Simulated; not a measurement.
# Relaxation of Tl₂In₃GaAs₆

The calculation used DFT r2SCAN, scalar-relativistic, plane waves, PAW. Settings: 500 eV cutoff, 6×6×6 k-mesh, Gaussian smearing of 0.10 eV, no spin polarisation.

What was changed: 2 of 3 Ga sites taken by Tl, cell and atoms relaxed.

Spin–orbit coupling is left out, which can shift energies with elements as heavy as these.

Command:

```bash
dft run input.yaml --threads 2 --pin off --max-ram 5120MiB --backend cpu --events-out ev --progress --plain --runs-dir out
```

Input:

```yaml
crystal:
  lattice:
    - [0.0, -7.45814185, 1.0e-10]
    - [6.4589403071, -3.729070925, 0.0]
    - [0.0, -2.4860472833, 7.0311205515]
  atoms:
    - { symbol: In, position: [0.0416113495, 0.6666666667, 0.8751659516] }
    - { symbol: In, position: [0.7082780161, 0.3333333333, 0.8751659516] }
    - { symbol: In, position: [0.3749446828, 0.0, 0.8751659516] }
    - { symbol: Tl, position: [0.5418522945, 0.6666666667, 0.3744431164] }
    - { symbol: Ga, position: [0.2085189612, 0.3333333333, 0.3744431164] }
    - { symbol: Tl, position: [0.8751856279, 1.0, 0.3744431164] }
    - { symbol: As, position: [0.6661161915, 0.6666666667, 0.0016514255] }
    - { symbol: As, position: [0.3327828582, 0.3333333333, 0.0016514255] }
    - { symbol: As, position: [0.9994495248, 0.0, 0.0016514255] }
    - { symbol: As, position: [0.1670858312, 0.6666666667, 0.4987425065] }
    - { symbol: As, position: [0.8337524978, 0.3333333333, 0.4987425065] }
    - { symbol: As, position: [0.5004191645, 1.0, 0.4987425065] }
basis:
  ecutwfc: 500
kpoints:
  mp_grid: { grid: [6, 6, 6] }
hamiltonian:
  xc: r2scan
scf:
  occupations: { method: gaussian, width: 0.1 }
output:
  forces: true
  stress: true
  eigenvalues: true
relax:
  adjacent_minimum: "off"
  f_tol: 0.015
  max_steps: 60
  cell: { stress_tol: 0.15 }
```

F is the free energy. Steps run on the plane waves of an earlier cell, but the last one, and at times one on the way, on a freshly chosen basis, so a repeated geometry can differ a little in energy.

Steps:

```tsv
step	F − F(1) (eV)	largest force component (eV/Å)	V (Å³/atom)	P (GPa)
1	0.0000	1.254	28.225	0.32
2	-0.4022	0.331	28.413	-0.47
3	-0.4258	0.052	28.180	-0.07
4	-0.4269	0.011	28.145	0.00
5	-0.4268	0.011	28.145	0.00
```

Relaxed structure:

```
CELL_PARAMETERS angstrom
0.00000 -7.45339 -0.00170
6.45693 -3.72670 -0.00085
0.00000 -2.48286 7.01727
ATOMIC_POSITIONS crystal
In 0.04553 0.65777 0.87566
In 0.70762 0.33333 0.87498
In 0.36996 0.00890 0.87566
Tl 0.54116 0.66873 0.37512
Ga 0.20868 0.33333 0.37555
Tl 0.87655 0.99794 0.37512
As 0.66575 0.67014 0.99163
As 0.32876 0.33333 0.02028
As 0.00255 0.99653 0.99163
As 0.16942 0.64296 0.49886
As 0.85498 0.33333 0.49665
As 0.47904 0.02371 0.49886
```

It takes space group Cm (No. 8, monoclinic). Conventional cell: a = 7.453 Å, b = 12.914 Å, c = 7.444 Å, α = 90.00°, β = 109.47°, γ = 90.00°. In (site symmetry 1) has 4 As at 2.63 to 2.65 Å as nearest neighbours. In (site symmetry m) has 4 As at 2.63 to 2.67 Å as nearest neighbours. Tl (site symmetry 1) is surrounded by 4 As at 2.69 to 2.71 Å. Ga (site symmetry m) has 4 As at 2.47 to 2.49 Å as nearest neighbours. As (site symmetry 1) has 3 In at 2.63 to 2.64 Å and 1 Tl at 2.69 Å as nearest neighbours. Around As (site symmetry m) lie 1 Ga at 2.49 Å and 3 In at 2.65 to 2.67 Å. Around As (site symmetry 1) lie 1 Ga at 2.47 Å and 1 In at 2.65 Å and 2 Tl at 2.71 Å. As (site symmetry m) is surrounded by 1 Ga at 2.49 Å and 1 In at 2.66 Å and 2 Tl at 2.71 Å.

The run converged. It took 6.5 min on 2 threads of AMD EPYC 9R45 96-Core Processor (Zen 5) (shared host), peak memory 3 GiB.